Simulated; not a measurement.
Y3Mg2TiS8: Coordination and ³³S quadrupole coupling

Cell: a computed structure from the Materials Project (it need not be an observed phase).

Space group R-3m:H (No. 166); a = 7.8171, c = 18.7442 Å, γ = 120.00°.

| site | Wyckoff | site symmetry | x | y | z |
| --- | --- | --- | --- | --- | --- |
| Y | 9e | .2/m | 0.6667 | 0.8333 | 0.3333 |
| Mg | 6c | 3m | 0.0000 | 0.0000 | 0.8754 |
| Ti | 3b | -3m | 0.0000 | 0.0000 | 0.5000 |
| S7 | 18h | .m | 0.6898 | 0.8449 | 0.5781 |
| S9 | 6c | 3m | 0.0000 | 0.0000 | 0.2543 |

One atom of each set is listed; the run and its k-mesh use a cell of 14 atoms with edges of 7.71, 7.71, 7.71 Å.

The numbers come from a DFT calculation (r2SCAN, plane waves and PAW, scalar-relativistic, collinear spin, 500 eV cutoff, Γ-centred 5×5×5 k-points, Fermi–Dirac smearing 0.05 eV). Start moments as typed (μB): 1 on each Ti, none on the rest.

Q(³³S) = -69.40 mb.

Problem. Order the S environments from the weakest to the strongest quadrupole coupling.
A. S9: 1 Mg at 2.43 Å, 3 Y at 2.70 Å
B. S7: 1 Mg at 2.51 Å, 1 Ti at 2.56 Å, 2 Y at 2.74 Å

Solution. A (3.85 MHz, η = 0.00), B (6.20 MHz, η = 0.39).

An axis of threefold or higher order runs through S9, so V_zz lies along it and η is zero. Like point charges on the first shell alone (each adding as 1/d³) would put S9 above S7: the kind of neighbour, the covalent part of each bond and the atoms beyond the first shell count as well.

The program didn't check the stability of this electronic state in full, so a lower one may lie near. Without spin–orbit coupling (the program notes it for Y) the gradients can shift by some per cent, and by up to a factor of two, as the program warns. With a gap of 0.5 eV on this mesh, the gradients can still move by some per cent as the k-mesh gets denser. All moments are parallel here, as the start or the cell imposes; many such compounds order antiparallel, where fields and spin densities carried over to other atoms largely cancel. The magnetic order is the one that the run reached from its start moments, not necessarily the measured one.

Run time: the run behind this (14 atoms in its input) took 5.5 min (wall time) on one thread of Arm Neoverse V1, with a peak memory of 2 GiB. The command was `dft run input.yaml --threads 1 --pin off --max-ram 3072MiB --backend cpu --events-out ev --progress --plain --runs-dir out`. The host was shared, so the time is rough. The program was a development build.
